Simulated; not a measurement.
SrTiHO2:
```
SrTiHO2
1.0
    3.99246     0.00000     0.00000
    0.00000     3.99246     0.00000
    0.00000     0.00000     3.75340
Sr Ti O H
1 1 2 1
Direct
  0.00000   0.00000   0.00000
  0.50000   0.50000   0.50000
  0.50000   0.00000   0.50000
  0.00000   0.50000   0.50000
  0.50000   0.50000   0.00000
```
The run is spin-polarised; directions of the spins, atom by atom: 0 ↑ 0 0 0.

Relaxed with PBE. Special points in fractions of this cell's reciprocal vectors: Γ (0.000, 0.000, 0.000); X (0.000, 0.500, 0.000); M (0.500, 0.500, 0.000); Z (0.000, 0.000, 0.500); R (0.000, 0.500, 0.500); A (0.500, 0.500, 0.500).

**Question.** List the band energies nearest the Fermi level at these points for PBE in a plane-wave PAW code.

**Answer.** In eV from the Fermi level; about four levels below and three above (degenerate sets whole), none deeper than 8.9 eV; points with the same levels are listed once.

| k | below | above |
|---|---|---|
| Γ ↑ | -3.50 -3.50 -0.38 -0.25 -0.25 | 2.14 2.30 2.68 |
| X ↑ | -4.95 -4.86 -4.70 -0.07 | 1.24 1.39 1.43 |
| M ↑ | -5.84 -5.43 -5.43 -3.13 | 1.41 1.41 1.90 |
| Z ↑ | -2.60 -0.72 -0.72 -0.10 | 0.56 2.15 4.79 |
| R ↑ | -4.49 -4.33 -3.08 -1.24 | 0.51 1.03 1.46 |
| A ↑ | -5.36 -5.36 -5.09 -3.00 | 0.80 1.14 1.14 |
| Γ ↓ | -4.04 -3.51 -3.51 -0.02 | 0.45 0.45 2.31 |
| X ↓ | -4.93 -4.85 -4.84 -4.67 | 0.67 1.30 1.76 |
| M ↓ | -5.78 -5.34 -5.34 -3.15 | 2.08 2.08 2.25 |
| Z ↓ | -3.62 -3.62 -2.60 -0.04 -0.04 | 0.28 0.82 2.44 |
| R ↓ | -4.47 -4.35 -3.07 -0.67 | 0.77 1.59 1.79 |
| A ↓ | -5.26 -5.26 -4.99 -3.02 | 1.08 1.74 1.74 |

Space group P4/mmm. The start of the workflow was typed in or built on a structure type; neither database checked (COD, Materials Project) lists it. Its standing as an ambient phase is unchecked. The cell was relaxed with PBE under the symmetry of its start; whether a distortion lowers the energy is not shown. The state shown is ferromagnetic (0.62 μB per cell, 10×10×11 mesh) and not a proven ground state: of 4 collinear starts compared on coarse meshes, the antiferromagnet with Ti spins alternating along c came out slightly lower. On an 8×8×9 mesh, in a slightly larger cell, the ferromagnet had only 0.19 μB, so the moment and the spin splitting of the levels are sensitive to the settings. No Hubbard U is applied. The compound may be a true metal, but semilocal functionals without U, or a wrong spin order, can also close a gap. Spin–orbit coupling is left out wherever it is not named.

Potentials: the earlier of the program's two PAW sets.
